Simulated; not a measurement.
HfTe:
```cif
data_HfTe
_chemical_formula_sum 'Hf1 Te1'
_space_group_name_H-M_alt 'Pm-3m'
_space_group_IT_number 221
_space_group_name_Hall '-P 4 2 3'
_cell_length_a 3.49385
_cell_length_b 3.49385
_cell_length_c 3.49385
_cell_angle_alpha 90.000
_cell_angle_beta 90.000
_cell_angle_gamma 90.000
loop_
_atom_site_label
_atom_site_type_symbol
_atom_site_symmetry_multiplicity
_atom_site_Wyckoff_symbol
_atom_site_fract_x
_atom_site_fract_y
_atom_site_fract_z
_atom_site_occupancy
Hf1 Hf 1 a 0.00000 0.00000 0.00000 1
Te1 Te 1 b 0.50000 0.50000 0.50000 1
```

Relaxed with PBEsol.

### Question
Decompose the optical modes at the zone centre into irreducible representations, and say which are infrared and Raman allowed.

### Answer
Point group m-3m: Γ_opt = T1u. Infrared: T1u. Raman: none.

### Question
Assign frequencies (DFPT, PBEsol (plane waves, PAW)).

### Answer
T1u 123 cm⁻¹.

A made-up cell: these elements were put on the sites of a structure type; neither database checked (COD, Materials Project) lists it. Its standing as an ambient phase is unchecked. The PBEsol relaxation kept the symmetry of its start; of distortions, only those at the zone centre were tested. The run is not spin-polarised. As this level gives no gap, phonon frequencies hold no LO–TO term and depend on the k-mesh and smearing (Fermi–Dirac, 0.1 eV here). Spin–orbit coupling is left out wherever it is not named.

Potentials: the earlier of the program's two PAW sets. The files were generated under PBE; for other functionals the program regenerates the frozen cores, and for LDA and PBEsol the local potential too.
